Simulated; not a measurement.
NaF:
```cif
data_F2Na2
_chemical_formula_sum 'Na2 F2'
_space_group_name_H-M_alt 'P63/mmc'
_space_group_IT_number 194
_space_group_name_Hall '-P 6c 2c'
_cell_length_a 3.94225
_cell_length_b 3.94225
_cell_length_c 4.65564
_cell_angle_alpha 90.000
_cell_angle_beta 90.000
_cell_angle_gamma 120.000
loop_
_atom_site_label
_atom_site_type_symbol
_atom_site_symmetry_multiplicity
_atom_site_Wyckoff_symbol
_atom_site_fract_x
_atom_site_fract_y
_atom_site_fract_z
_atom_site_occupancy
Na1 Na 2 d 0.66667 0.33333 0.25000 1
F1 F 2 c 0.33333 0.66667 0.25000 1
```

Relaxed at zero pressure with PBE in a plane-wave PAW code.

### Question
The volume is lowered by 3 % and shape and atoms relax at that volume. What pressure results, and how do the axes share the change?

### Answer
1.2 GPa; a -1.1 %, b -1.1 %, c -0.9 %; the energy rises by 2 meV/atom.

### Question
The gap sampled on the k-mesh is 5.50 eV before. And after?

### Answer
5.59 eV.

### Question
Give the new structure.

### Answer

Space group P6₃/mmc (No. 194); a = b = 3.900 Å, c = 4.615 Å, α = β = 90.00°, γ = 120.00°

```
atom  site  symmetry       x       y       z
----  ----  --------  ------  ------  ------
Na      2d      -6m2  0.6667  0.3333  0.2500
F       2c      -6m2  0.3333  0.6667  0.2500
```

The phase is kept; no other phase was compared at this pressure.

Space group P6_3/mmc. The start of the workflow was typed in or built on a structure type; neither database checked (COD, Materials Project) lists it. It is not the phase usual at ambient conditions (space group No. 225). The PBE relaxation kept the symmetry of its start; whether a distortion lowers the energy is not shown.

Potentials: the later of the program's two PAW sets.
